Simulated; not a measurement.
Here is the system:

VCl2O:
```cif
data_Cl2OV
_chemical_formula_sum 'V1 Cl2 O1'
_space_group_name_H-M_alt 'P 1'
_space_group_IT_number 1
_cell_length_a 6.47504
_cell_length_b 6.47504
_cell_length_c 6.47504
_cell_angle_alpha 148.949
_cell_angle_beta 147.971
_cell_angle_gamma 45.212
loop_
_space_group_symop_operation_xyz
  'x, y, z'
loop_
_atom_site_label
_atom_site_type_symbol
_atom_site_fract_x
_atom_site_fract_y
_atom_site_fract_z
_atom_site_occupancy
V1 V 0.50000 0.00000 0.50000 1
Cl1 Cl 0.63749 0.63749 0.00000 1
Cl2 Cl 0.36251 0.36251 0.00000 1
O1 O 0.00000 0.00000 0.00000 1
```
The run started spin-polarised and ended ferromagnetic.

This is the r²SCAN+D4-relaxed structure.

### Question
All from plane-wave PAW r²SCAN+D4, unless another level is named. Estimate the band gap.

### Answer
0.17 eV (indirect).

### Question
What about the smallest direct gap on the standard path?

### Answer
0.49 eV.

### Question
And the weight of the conduction-edge state by species (Voronoi cells)?

### Answer
V 89 %, O 8 %, Cl 3 %.

Space group Immm. The first step of the workflow began from a Materials Project structure, measured or hypothetical; the Crystallography Open Database copy checked does not list it. Its standing as an ambient phase is unchecked. The cell was relaxed with r²SCAN+D4 under the symmetry of its start; its stability against distortions is not shown here. Spin order of the final state: ferromagnetic, chosen from 3 collinear starts compared on coarse meshes (ties went to the first, and starts can fall back to one state), not a proven ground state. Other orbital occupations within this spin state were not tried. No Hubbard U is applied.

Potentials: the later of the program's two PAW sets.
